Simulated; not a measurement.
A run. Input:

Input:
```yaml
crystal:
  lattice:
    - [0.0, 1.9175037647, 1.9175037647]
    - [1.9175037647, 0.0, 1.9175037647]
    - [1.9175037647, 1.9175037647, 0.0]
  atoms:
    - { symbol: Ir, position: [0.0, 0.0, 0.0] }
kpoints:
  mp_grid: { grid: [18, 18, 18] }
hamiltonian:
  xc: r2scan
  dispersion: d4
  pseudopotentials: { kind: paw }
scf:
  occupations: { method: gaussian, width: 0.1 }
relax:
  f_tol: 0.01
  max_steps: 60
  cell: { stress_tol: 0.015 }
output: { eigenvalues: true }
```

Output (shortened):

```
Pseudopotential: Ir, paw, valence charge 17
Functional definition: r2SCAN
Crystal: 1 atoms, lattice volume = 14.101 Å³
Basis set: ecut = 500 eV, 339 PW (Γ), exchange–correlation on 80×80×80 points (64 copies of the dense FFT grid, shifted against one another)
Bands: 13, of which v1, the nominal top of the filled ones, is band 9 counted from 1 (8 counted from 0)
Symmetry: 48 space group operations
Space group: Fm-3m (ITA 225), of the structure as read, at distance tolerance 2.4e-5 Å
k-points: 195 of 5832
SCF iter   1: F=—  HF=-11948.997913 eV  |F-HF|=—  |Δ(HF+E_count)|=         —  Δρ=1.11e-2  dr2=7.80e-3  dr2_τ=3.82e-2  ethr=1.77e-3  ⟨swp⟩=5.0  Hψ=14595  notcnv=0
preconditioner: auto → none
SCF iter   2: F=—  HF=-11949.024756 eV  |F-HF|=—  |Δ(HF+E_count)|=   2.68e-2  Δρ=5.18e-3  dr2=8.61e-4  dr2_τ=4.48e-4  ethr=4.59e-5  ⟨swp⟩=2.0  Hψ=5760  notcnv=0  defer=84
SCF iter   3: F=—  HF=-11949.025433 eV  |F-HF|=—  |Δ(HF+E_count)|=   6.77e-4  Δρ=1.62e-3  dr2=7.95e-5  dr2_τ=2.64e-5  ethr=5.06e-6  ⟨swp⟩=2.0  Hψ=3046  notcnv=0  defer=84
SCF iter   4: F=—  HF=-11949.025510 eV  |F-HF|=—  |Δ(HF+E_count)|=   7.73e-5  Δρ=1.31e-4  dr2=8.82e-7  dr2_τ=1.04e-7  ethr=4.68e-7  ⟨swp⟩=2.3  Hψ=3583  notcnv=0  defer=84
iter 5 did not close the SCF: its close was put off for the readings that it lacked (scf_convergence_deferred on its scf_iter line)
SCF iter   5: F=-11949.025511 eV  HF=-11949.025511 eV  |F-HF|=4.94e-9  |Δ(HF+E_count)|=   7.78e-7  Δρ=3.33e-5  dr2=9.52e-8  dr2_τ=1.40e-8  ethr=5.19e-9  ⟨swp⟩=2.0  Hψ=3754  notcnv=0  defer=84
SCF iter   6: F=-11949.025511 eV  HF=-11949.025511 eV  |F-HF|=3.17e-10  |Δ(HF+E_count)|=   2.83e-8  Δρ=1.02e-5  dr2=9.95e-9  dr2_τ=9.12e-10  ethr=5.60e-10  ⟨swp⟩=3.7  Hψ=9417  notcnv=0
SCF 1 converged in 6 iterations: F = -11949.025511 eV  dr2 = 9.95e-9
relax step   1: F+E_penalty+E_count = -11949.02551083 eV  Δ(F+E_penalty+E_count) = +0.000e0 eV  max|allowed force component| = 0.000e0 eV/Å  Δτ_max = 0.0000 Å  P = +0.069 GPa  Ω = 14.101 Å³  (6 SCF iters, dr2 threshold 1.00e-7 eV, accepted)
Crystal: 1 atoms, lattice volume = 14.108 Å³
iter 1 solved again at ethr=1.18e-9 eV; its pass at ethr=3.10e-3 eV (dr2=2.00e-7 eV) is discarded
SCF iter   1: F=—  HF=-11949.025496 eV  |F-HF|=—  |Δ(HF+E_count)|=         —  Δρ=4.06e-5  dr2=2.07e-7  dr2_τ=9.21e-6  ethr=1.18e-9  ⟨swp⟩=2.0  Hψ=16277  notcnv=0
preconditioner: auto → none
SCF iter   2: F=—  HF=-11949.025504 eV  |F-HF|=—  |Δ(HF+E_count)|=   7.83e-6  Δρ=2.29e-5  dr2=5.96e-8  dr2_τ=3.26e-8  ethr=1.18e-9  ⟨swp⟩=2.0  Hψ=4188  notcnv=0
SCF iter   3: F=-11949.025504 eV  HF=-11949.025504 eV  |F-HF|=2.75e-10  |Δ(HF+E_count)|=   1.74e-8  Δρ=9.06e-6  dr2=6.31e-9  dr2_τ=1.54e-9  ethr=6.96e-11  ⟨swp⟩=2.8  Hψ=9170  notcnv=0
SCF 2 converged in 3 iterations: F = -11949.025504 eV  dr2 = 6.31e-9
relax step   2: F+E_penalty+E_count = -11949.02550429 eV  Δ(F+E_penalty+E_count) = +6.544e-6 eV  max|allowed force component| = 0.000e0 eV/Å  Δτ_max = 0.0000 Å  P = -0.127 GPa  Ω = 14.108 Å³  energy of the carried Pulay correction = -5.245e-6 eV  (3 SCF …
Crystal: 1 atoms, lattice volume = 14.103 Å³
iter 1 solved again at ethr=5.48e-10 eV; its pass at ethr=3.10e-3 eV (dr2=9.32e-8 eV) is discarded
SCF iter   1: F=—  HF=-11949.025506 eV  |F-HF|=—  |Δ(HF+E_count)|=         —  Δρ=2.64e-5  dr2=9.41e-8  dr2_τ=3.83e-6  ethr=5.48e-10  ⟨swp⟩=2.0  Hψ=16282  notcnv=0
preconditioner: auto → none
SCF iter   2: F=—  HF=-11949.025510 eV  |F-HF|=—  |Δ(HF+E_count)|=   3.27e-6  Δρ=1.40e-5  dr2=2.59e-8  dr2_τ=1.38e-8  ethr=5.48e-10  ⟨swp⟩=2.0  Hψ=4143  notcnv=0
SCF iter   3: F=—  HF=-11949.025510 eV  |F-HF|=—  |Δ(HF+E_count)|=   8.30e-9  Δρ=4.86e-6  dr2=2.74e-9  dr2_τ=3.90e-10  ethr=1.52e-10  ⟨swp⟩=2.6  Hψ=3654  notcnv=0
SCF iter   4: F=—  HF=-11949.025510 eV  |F-HF|=—  |Δ(HF+E_count)|=  3.60e-10  Δρ=2.35e-6  dr2=7.22e-10  dr2_τ=8.62e-11  ethr=1.61e-11  ⟨swp⟩=2.0  Hψ=4007  notcnv=0
SCF iter   5: F=—  HF=-11949.025510 eV  |F-HF|=—  |Δ(HF+E_count)|=  1.58e-10  Δρ=1.14e-6  dr2=1.74e-10  dr2_τ=1.07e-11  ethr=4.25e-12  ⟨swp⟩=2.1  Hψ=3275  notcnv=0
SCF iter   6: F=—  HF=-11949.025510 eV  |F-HF|=—  |Δ(HF+E_count)|=  4.91e-11  Δρ=4.93e-7  dr2=3.24e-11  dr2_τ=2.66e-12  ethr=1.02e-12  ⟨swp⟩=2.0  Hψ=3502  notcnv=0
SCF iter   7: F=—  HF=-11949.025510 eV  |F-HF|=—  |Δ(HF+E_count)|=  1.64e-11  Δρ=1.94e-7  dr2=4.91e-12  dr2_τ=4.94e-13  ethr=1.91e-13 (applied; sched 1.00e-12)  ⟨swp⟩=2.2  Hψ=3454  notcnv=0
SCF iter   8: F=-11949.025510 eV  HF=-11949.025510 eV  |F-HF|=7.28e-12  |Δ(HF+E_count)|=  3.64e-12  Δρ=3.70e-8  dr2=1.74e-13  dr2_τ=1.71e-14  ethr=1.00e-12  ⟨swp⟩=3.0  Hψ=9969  notcnv=0
SCF 3 converged in 8 iterations: F = -11949.025510 eV  dr2 = 1.74e-13
relax step   3: F+E_penalty+E_count = -11949.02550952 eV  Δ(F+E_penalty+E_count) = +1.307e-6 eV  max|allowed force component| = 0.000e0 eV/Å  Δτ_max = 0.0000 Å  P =  0.000 GPa  Ω = 14.103 Å³  energy of the carried Pulay correction = -1.840e-6 eV  (8 SCF iters, accepted)
Crystal: 1 atoms, lattice volume = 14.103 Å³
iter 1 solved again at ethr=5.62e-9 eV; its pass at ethr=3.10e-3 eV (dr2=9.56e-7 eV) is discarded
SCF iter   1: F=—  HF=-11949.025510 eV  |F-HF|=—  |Δ(HF+E_count)|=         —  Δρ=1.62e-7  dr2=1.41e-12  dr2_τ=1.43e-12  ethr=5.62e-9  ⟨swp⟩=3.1  Hψ=21095  notcnv=0
preconditioner: auto → none
SCF iter   2: F=—  HF=-11949.025510 eV  |F-HF|=—  |Δ(HF+E_count)|=   1.06e-9  Δρ=1.23e-7  dr2=1.72e-12  dr2_τ=1.93e-12  ethr=8.30e-15 (applied; sched 1.00e-12)  ⟨swp⟩=3.9  Hψ=6332  notcnv=0
SCF iter   3: F=-11949.025510 eV  HF=-11949.025510 eV  |F-HF|=7.28e-12  |Δ(HF+E_count)|=  1.82e-12  Δρ=7.27e-8  dr2=4.84e-13  dr2_τ=3.47e-13  ethr=1.00e-12  ⟨swp⟩=3.2  Hψ=9724  notcnv=0
SCF 4 converged in 3 iterations: F = -11949.025510 eV  dr2 = 4.84e-13
relax step   4: F+E_penalty+E_count = -11949.02550952 eV  Δ(F+E_penalty+E_count) = +0.000e0 eV  max|allowed force component| = 0.000e0 eV/Å  Δτ_max = 0.0000 Å  P =  0.000 GPa  Ω = 14.103 Å³  stress off target by 1.63e-4 GPa  SCF on the basis re-selected at …
basis re-selected at this cell: Δ(F+E_penalty+E_count) = +0.000e0 eV, ΔP = +0.000 GPa vs the last step
SCF converged after 3 iterations
Stability not checked: this state was not tested for a lower state beside it, because too few of the mixer's solves of this state at the end of the SCF gave a …
Free energy (F): -11949.025510 eV
Harris-Foulkes:  -11949.025510 eV  (|F-HF|=7.28e-12)
Internal energy: -11949.020668 eV  (E = F + TS)
E sigma→0 (E₀):  -11949.023089 eV
Entropy (-TS):   -0.004842 eV (-4.842 meV/atom)
Fermi energy:    25.725268 eV
--- Per-component energies (eV) ---
  E_band       = -99.202019
  E_kinetic    = 623.836936
  E_local      = -1062.590227  (includes V_loc(G=0)·N_el)
  E_nonlocal   = 73.946572
  E_hartree    = 409.198424
  E_xc         = -255.615774
  E_vxc        = -333.784733  (∫ρ·V_xc dr)
  E_paw        = -9249.731973  (= ΣΔE_a)
  E_vpaw       = -239.722998  (= ΣTr[D̂ρ^β])
  E_aug_tail   = -0.000013  (compensation charges beyond the density's cutoff)
  E_vtau       = 20.715572  (kinetic-family band-sum trace: ∫τ·v_τ [+ j·A + Jᵃ·Aᵃ] dr)
  E_ewald      = -2487.448717
  E_disp       = -0.299001  (pairwise vdW)
  E_core_change = -0.316894  (= ΣΔE_core)
  E_smearing   = -0.004842  (= −TS)
  E_closure    = 0.000000  (closes the sum)
  Σ components = -11949.025510   (vs F -11949.025510, Δ=0.00e0)
  [band-id]    e_kinetic+e_local+e_nonlocal+2·e_hartree+e_vxc+e_vpaw+e_augmentation_tail+e_vtau = -99.202044   (vs E_band -99.202019, Δ=-2.52e-5)
--- Forces (eV/Å), atoms counted from 1 ---
  atom   1  Ir     0.00000000     0.00000000     0.00000000
  max |Σ_I F_I| component: 0.0 eV/Å
--- Stress (GPa, compression-positive) ---
       -0.000163       0.000000       0.000000
        0.000000      -0.000163       0.000000
        0.000000       0.000000      -0.000163
  P = ⅓ Tr σ = -0.0002 GPa (-0.002 kbar)
--- Band table (eV; the first three rows and the last of 195) ---
  k-point 0: bands = ["-69.2700", "-25.0960", "-25.0960", "-25.0960", "14.1376", "21.6582", "21.6582", "21.6582", "24.3868", "24.3868", "39.9266", "45.7394", "45.7394"]
  k-point 1: bands = ["-69.2678", "-25.1230", "-25.0997", "-25.0997", "14.2829", "21.5792", "21.7208", "21.7208", "24.3457", "24.3457", "40.1774", "45.0947", "45.9788"]
  k-point 2: bands = ["-69.2611", "-25.2003", "-25.1102", "-25.1102", "14.7032", "21.3771", "21.8839", "21.8839", "24.2567", "24.2567", "40.8670", "43.7457", "46.6776"]
  k-point 194: bands = ["-69.1684", "-25.7058", "-25.6203", "-25.4219", "19.0827", "20.0783", "21.1852", "23.8760", "27.2803", "34.3849", "34.4407", "35.7960", "39.6429"]
--- Relaxed structure (3 steps of the walk, 2 accepted, 1 SCFs on fresh bases) ---
  F+E_penalty+E_count = -11949.02550952 eV   max|allowed force component| = 0.000e0 eV/Å   (the final SCF, on the basis selected at the relaxed cell)
  cell:  # Å, volume = 14.1031 Å³
    - [0.0, 1.9176166451454237, 1.9176166451454237]
    - [1.9176166451454237, 0.0, 1.9176166451454237]
    - [1.9176166451454237, 1.9176166451454237, 0.0]
  atoms:
    - { symbol: Ir, position: [0.0, 0.0, 0.0] }
```

Cost: around 18 core-seconds (rough) on shared cores.

Symmetry was held in the r²SCAN+D4 relaxation. The run is not spin-polarised. The pairwise dispersion correction was not fitted to metals. Spin–orbit coupling is left out wherever it is not named.

Potentials: the later of the program's two PAW sets.

The program is a plane-wave DFT code.
